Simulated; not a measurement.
A run. Input:

Input:
```yaml
crystal:
  lattice:
    - [1.73096, -5.26334, 0.0]
    - [1.73096, 5.26334, 0.0]
    - [0.0, 0.0, 4.34436]
  atoms:
    - { symbol: Te, position: [0.639, 0.361, 0.25] }
    - { symbol: Mo, position: [0.918, 0.082, 0.25] }
    - { symbol: Te, position: [0.361, 0.639, 0.75] }
    - { symbol: Mo, position: [0.082, 0.918, 0.75] }
kpoints:
  mp_grid: { grid: [7, 7, 6] }
basis: { xc_grid: 2 }
hamiltonian:
  xc: pbe
  pseudopotentials: { paw: { folder: ./paw }, kind: paw }
scf:
  occupations: { method: gaussian, width: 0.05 }
relax:
  f_tol: 0.02
  max_steps: 150
  cell: {}
output: { eigenvalues: true }
```

Output (shortened):

```
Pseudopotential: Te, paw, valence charge 16
Pseudopotential: Mo, paw, valence charge 14
Functional definition: PBE
Crystal: 4 atoms, lattice volume = 79.160 Å³
Basis set: ecut = 420 eV, 1559 PW (Γ), exchange–correlation on 80×80×60 points (8 copies of the dense FFT grid, shifted against one another)
Bands: 36, of which v1, the nominal top of the filled ones, is band 30 counted from 1 (29 counted from 0)
Symmetry: 8 space group operations
Space group: Cmcm (ITA 63), of the structure as read, at distance tolerance 4.3e-5 Å
k-points: 64 of 294
SCF 1 converged in 8 iterations: F = -23870.648229 eV  dr2 = 3.30e-8
relax step   1: F+E_penalty+E_count = -23870.64822924 eV  Δ(F+E_penalty+E_count) = +0.000e0 eV  max|allowed force component| = 5.269e-1 eV/Å  Δτ_max = 0.0000 Å  P = +2.980 GPa  Ω = 79.160 Å³  (8 SCF iters, dr2 threshold 1.00e-7 eV, accepted)
Crystal: 4 atoms, lattice volume = 82.694 Å³
Basis set: ecut = 420 eV, 1623 PW (Γ), exchange–correlation on 80×80×60 points (8 copies of the dense FFT grid, shifted against one another)
SCF 2 converged in 6 iterations: F = -23870.618636 eV  dr2 = 2.79e-7
relax step   2: F+E_penalty+E_count = -23870.61863631 eV  Δ(F+E_penalty+E_count) = +2.959e-2 eV  max|allowed force component| = 1.107e0 eV/Å  Δτ_max = 0.1949 Å  P = -3.140 GPa  Ω = 82.694 Å³  energy of the carried Pulay correction = -8.485e-4 eV  (6 SCF …
Crystal: 4 atoms, lattice volume = 81.560 Å³
Basis set: ecut = 420 eV, 1583 PW (Γ), exchange–correlation on 80×80×60 points (8 copies of the dense FFT grid, shifted against one another)
SCF 3 converged in 9 iterations: F = -23870.783965 eV  dr2 = 3.17e-11
relax step   3: F+E_penalty+E_count = -23870.78396473 eV  Δ(F+E_penalty+E_count) = -1.357e-1 eV  max|allowed force component| = 1.832e-2 eV/Å  Δτ_max = 0.0937 Å  P = -0.264 GPa  Ω = 81.560 Å³  energy of the carried Pulay correction = -5.829e-4 eV  (9 SCF iters, accepted)
Crystal: 4 atoms, lattice volume = 81.537 Å³
Basis set: ecut = 420 eV, 1599 PW (Γ), exchange–correlation on 80×80×60 points (8 copies of the dense FFT grid, shifted against one another)
SCF 4 converged in 6 iterations: F = -23870.789459 eV  dr2 = 7.10e-9
relax step   4: F+E_penalty+E_count = -23870.78945921 eV  Δ(F+E_penalty+E_count) = -5.494e-3 eV  max|allowed force component| = 7.568e-2 eV/Å  Δτ_max = 0.0062 Å  P = +0.232 GPa  Ω = 81.537 Å³  energy of the carried Pulay correction = -5.775e-4 eV  (6 SCF …
Crystal: 4 atoms, lattice volume = 82.100 Å³
Basis set: ecut = 420 eV, 1597 PW (Γ), exchange–correlation on 80×80×60 points (8 copies of the dense FFT grid, shifted against one another)
SCF 5 converged in 6 iterations: F = -23870.790971 eV  dr2 = 7.13e-9
relax step   5: F+E_penalty+E_count = -23870.79097135 eV  Δ(F+E_penalty+E_count) = -1.512e-3 eV  max|allowed force component| = 8.510e-2 eV/Å  Δτ_max = 0.0121 Å  P = -0.573 GPa  Ω = 82.100 Å³  energy of the carried Pulay correction = -7.103e-4 eV  (6 SCF …
Crystal: 4 atoms, lattice volume = 81.794 Å³
Basis set: ecut = 420 eV, 1589 PW (Γ), exchange–correlation on 80×80×60 points (8 copies of the dense FFT grid, shifted against one another)
SCF 6 converged in 6 iterations: F = -23870.792097 eV  dr2 = 2.49e-9
relax step   6: F+E_penalty+E_count = -23870.79209750 eV  Δ(F+E_penalty+E_count) = -1.126e-3 eV  max|allowed force component| = 1.362e-2 eV/Å  Δτ_max = 0.0048 Å  P = -0.010 GPa  Ω = 81.794 Å³  energy of the carried Pulay correction = -6.382e-4 eV  (6 SCF …
Crystal: 4 atoms, lattice volume = 81.805 Å³
SCF 7 converged in 6 iterations: F = -23870.792355 eV  dr2 = 1.23e-10
relax step   7: F+E_penalty+E_count = -23870.79235467 eV  Δ(F+E_penalty+E_count) = -2.572e-4 eV  max|allowed force component| = 1.160e-2 eV/Å  Δτ_max = 0.0010 Å  P = -0.026 GPa  Ω = 81.805 Å³  energy of the carried Pulay correction = -6.410e-4 eV  (6 SCF …
Crystal: 4 atoms, lattice volume = 81.747 Å³
Basis set: ecut = 420 eV, 1601 PW (Γ), exchange–correlation on 80×80×60 points (8 copies of the dense FFT grid, shifted against one another)
SCF 8 converged in 6 iterations: F = -23870.793242 eV  dr2 = 3.24e-9
relax step   8: F+E_penalty+E_count = -23870.79324173 eV  Δ(F+E_penalty+E_count) = -8.871e-4 eV  max|allowed force component| = 1.158e-2 eV/Å  Δτ_max = 0.0051 Å  P = +0.004 GPa  Ω = 81.747 Å³  energy of the carried Pulay correction = -6.271e-4 eV  (6 SCF …
Crystal: 4 atoms, lattice volume = 81.665 Å³
SCF 9 converged in 6 iterations: F = -23870.794412 eV  dr2 = 4.64e-9
relax step   9: F+E_penalty+E_count = -23870.79441227 eV  Δ(F+E_penalty+E_count) = -1.171e-3 eV  max|allowed force component| = 4.252e-2 eV/Å  Δτ_max = 0.0055 Å  P = +0.032 GPa  Ω = 81.665 Å³  energy of the carried Pulay correction = -6.079e-4 eV  (6 SCF …
Crystal: 4 atoms, lattice volume = 81.102 Å³
SCF 10 converged in 6 iterations: F = -23870.776110 eV  dr2 = 3.71e-8
relax step  10: F+E_penalty+E_count = -23870.77610980 eV  Δ(F+E_penalty+E_count) = +1.830e-2 eV  max|allowed force component| = 9.026e-2 eV/Å  Δτ_max = 0.0359 Å  P = +0.852 GPa  Ω = 81.102 Å³  energy of the carried Pulay correction = -4.740e-4 eV  (6 SCF …
Crystal: 4 atoms, lattice volume = 81.614 Å³
SCF 11 converged in 9 iterations: F = -23870.794978 eV  dr2 = 2.38e-11
relax step  11: F+E_penalty+E_count = -23870.79497784 eV  Δ(F+E_penalty+E_count) = -5.656e-4 eV  max|allowed force component| = 4.703e-2 eV/Å  Δτ_max = 0.0069 Å  P = -0.007 GPa  Ω = 81.614 Å³  energy of the carried Pulay correction = -5.958e-4 eV  (9 SCF iters, accepted)
Crystal: 4 atoms, lattice volume = 81.254 Å³
Basis set: ecut = 420 eV, 1591 PW (Γ), exchange–correlation on 80×80×60 points (8 copies of the dense FFT grid, shifted against one another)
SCF 12 converged in 6 iterations: F = -23870.793914 eV  dr2 = 2.05e-8
relax step  12: F+E_penalty+E_count = -23870.79391375 eV  Δ(F+E_penalty+E_count) = +1.064e-3 eV  max|allowed force component| = 7.340e-2 eV/Å  Δτ_max = 0.0192 Å  P = -0.060 GPa  Ω = 81.254 Å³  energy of the carried Pulay correction = -5.103e-4 eV  (6 SCF …
Crystal: 4 atoms, lattice volume = 81.336 Å³
SCF 13 converged in 9 iterations: F = -23870.795749 eV  dr2 = 1.02e-11
relax step  13: F+E_penalty+E_count = -23870.79574867 eV  Δ(F+E_penalty+E_count) = -7.708e-4 eV  max|allowed force component| = 4.191e-2 eV/Å  Δτ_max = 0.0067 Å  P = +0.149 GPa  Ω = 81.336 Å³  energy of the carried Pulay correction = -5.299e-4 eV  (9 SCF iters, accepted)
Crystal: 4 atoms, lattice volume = 80.801 Å³
Basis set: ecut = 420 eV, 1579 PW (Γ), exchange–correlation on 80×80×60 points (8 copies of the dense FFT grid, shifted against one another)
SCF 14 converged in 6 iterations: F = -23870.793194 eV  dr2 = 2.01e-8
relax step  14: F+E_penalty+E_count = -23870.79319446 eV  Δ(F+E_penalty+E_count) = +2.554e-3 eV  max|allowed force component| = 1.574e-1 eV/Å  Δτ_max = 0.0224 Å  P = +0.132 GPa  Ω = 80.801 Å³  energy of the carried Pulay correction = -4.018e-4 eV  (6 SCF …
Crystal: 4 atoms, lattice volume = 81.246 Å³
SCF 15 converged in 9 iterations: F = -23870.796061 eV  dr2 = 5.26e-12
relax step  15: F+E_penalty+E_count = -23870.79606104 eV  Δ(F+E_penalty+E_count) = -3.124e-4 eV  max|allowed force component| = 1.421e-2 eV/Å  Δτ_max = 0.0057 Å  P = -0.109 GPa  Ω = 81.246 Å³  energy of the carried Pulay correction = -5.083e-4 eV  (9 SCF iters, accepted)
Crystal: 4 atoms, lattice volume = 81.269 Å³
SCF 16 converged in 6 iterations: F = -23870.796254 eV  dr2 = 2.72e-10
relax step  16: F+E_penalty+E_count = -23870.79625352 eV  Δ(F+E_penalty+E_count) = -1.925e-4 eV  max|allowed force component| = 3.365e-3 eV/Å  Δτ_max = 0.0005 Å  P = -0.037 GPa  Ω = 81.269 Å³  energy of the carried Pulay correction = -5.139e-4 eV  (6 SCF …
Crystal: 4 atoms, lattice volume = 81.220 Å³
SCF 17 converged in 6 iterations: F = -23870.796281 eV  dr2 = 1.44e-11
relax step  17: F+E_penalty+E_count = -23870.79628101 eV  Δ(F+E_penalty+E_count) = -2.749e-5 eV  max|allowed force component| = 2.680e-3 eV/Å  Δτ_max = 0.0008 Å  P = +0.000 GPa  Ω = 81.220 Å³  energy of the carried Pulay correction = -5.021e-4 eV  (6 SCF …
Crystal: 4 atoms, lattice volume = 81.220 Å³
Basis set: ecut = 420 eV, 1591 PW (Γ), exchange–correlation on 72×72×64 points (8 copies of the dense FFT grid, shifted against one another)
SCF 18 converged in 6 iterations: F = -23870.796763 eV  dr2 = 1.17e-12
relax step  18: F+E_penalty+E_count = -23870.79676333 eV  Δ(F+E_penalty+E_count) = -4.823e-4 eV  max|allowed force component| = 2.769e-3 eV/Å  Δτ_max = 0.0000 Å  P = -0.007 GPa  Ω = 81.220 Å³  stress off target by 1.08e-2 GPa  SCF on the basis re-selected at …
SCF converged after 6 iterations
Free energy (F): -23870.796763 eV
Harris-Foulkes:  -23870.796763 eV  (|F-HF|=0.00e0)
Internal energy: -23870.792212 eV  (E = F + TS)
E sigma→0 (E₀):  -23870.794487 eV
Entropy (-TS):   -0.004552 eV (-1.138 meV/atom)
Fermi energy:    16.943087 eV
--- Per-component energies (eV) ---
  E_band       = -525.915490
  E_kinetic    = 1192.122842
  E_local      = -4312.981483  (includes V_loc(G=0)·N_el)
  E_nonlocal   = 434.559744
  E_hartree    = 1959.961069
  E_xc         = -596.886620
  E_vxc        = -643.038379  (∫ρ·V_xc dr)
  E_paw        = -15769.993772  (= ΣΔE_a)
  E_vpaw       = -1116.500608  (= ΣTr[D̂ρ^β])
  E_aug_tail   = 0.000277  (compensation charges beyond the density's cutoff)
  E_ewald      = -6777.574268
  E_smearing   = -0.004552  (= −TS)
  E_closure    = 0.000000  (closes the sum)
  Σ components = -23870.796763   (vs F -23870.796763, Δ=0.00e0)
--- Forces (eV/Å), atoms counted from 1 ---
  atom   1  Te     0.00000000     0.00099075     0.00000000
  atom   2  Mo     0.00000000    -0.00276893     0.00000000
  atom   3  Te     0.00000000    -0.00099075     0.00000000
  atom   4  Mo     0.00000000     0.00276893     0.00000000
  max |Σ_I F_I| component: 4.34e-19 eV/Å
--- Stress (GPa, compression-positive) ---
       -0.007489       0.000000       0.000000
        0.000000      -0.001931       0.000000
        0.000000       0.000000      -0.010761
  P = ⅓ Tr σ = -0.0067 GPa (-0.067 kbar)
--- Band table (eV; the first three rows and the last of 64) ---
  k-point 0: bands = ["-44.2571", "-44.1388", "-20.9832", "-20.9821", "-20.9769", "-20.9704", "-20.9600", "-20.9598", "-20.9582", "-20.9525", "-20.9442", "-20.9357", "-18.6485", "-18.4799", "-18.3095", "-18.2534", "-18.2009", "-18.0060", "2.6698", "4.9912", …
  k-point 1: bands = ["-44.2492", "-44.1467", "-20.9831", "-20.9821", "-20.9786", "-20.9729", "-20.9586", "-20.9585", "-20.9563", "-20.9523", "-20.9453", "-20.9366", "-18.6482", "-18.5007", "-18.3011", "-18.2263", "-18.2070", "-18.0139", "2.8397", "4.8836", …
  k-point 2: bands = ["-44.2276", "-44.1685", "-20.9827", "-20.9822", "-20.9810", "-20.9775", "-20.9566", "-20.9565", "-20.9524", "-20.9507", "-20.9478", "-20.9396", "-18.6369", "-18.5502", "-18.2788", "-18.2245", "-18.1627", "-18.0419", "3.3070", "4.5257", …
  k-point 63: bands = ["-44.1980", "-44.1980", "-20.9810", "-20.9810", "-20.9774", "-20.9774", "-20.9576", "-20.9576", "-20.9555", "-20.9555", "-20.9461", "-20.9461", "-18.6109", "-18.6109", "-18.2531", "-18.2531", "-18.0813", "-18.0813", "4.2747", "4.2747", …
--- Relaxed structure (17 steps of the walk, 13 accepted, 1 SCFs on fresh bases) ---
  F+E_penalty+E_count = -23870.79676333 eV   max|allowed force component| = 2.769e-3 eV/Å   (the final SCF, on the basis selected at the relaxed cell)
  cell:  # Å, volume = 81.2198 Å³
    - [1.7766195802167228, -5.053921544611196, 0.0]
    - [1.7766195802167228, 5.053921544611196, 0.0]
    - [0.0, 0.0, 4.5228154581418245]
  atoms:
    - { symbol: Te, position: [0.6438384757276844, 0.3561615242723156, 0.24999999999999997] }
    - { symbol: Mo, position: [0.9251244211393129, 0.07487557886068708, 0.24999999999999997] }
    - { symbol: Te, position: [0.3561615242723156, 0.6438384757276844, 0.7499999999999998] }
    - { symbol: Mo, position: [0.07487557886068708, 0.9251244211393129, 0.7499999999999998] }
```

Cost: around 2.3 core-minutes (rough) on shared cores.

The start of the workflow was typed in or built on a structure type; neither database checked (COD, Materials Project) lists it. Whether it is the stable phase at ambient conditions was not checked. The PBE relaxation kept the symmetry of its start; its stability against distortions is not shown here. The run is not spin-polarised. Its formation energy is positive at this level, so the cell may be metastable or incomplete. Scalar-relativistic: spin–orbit coupling is off unless named, which matters more the heavier the elements.

Potentials: the earlier of the program's two PAW sets.

The program is a plane-wave DFT code.
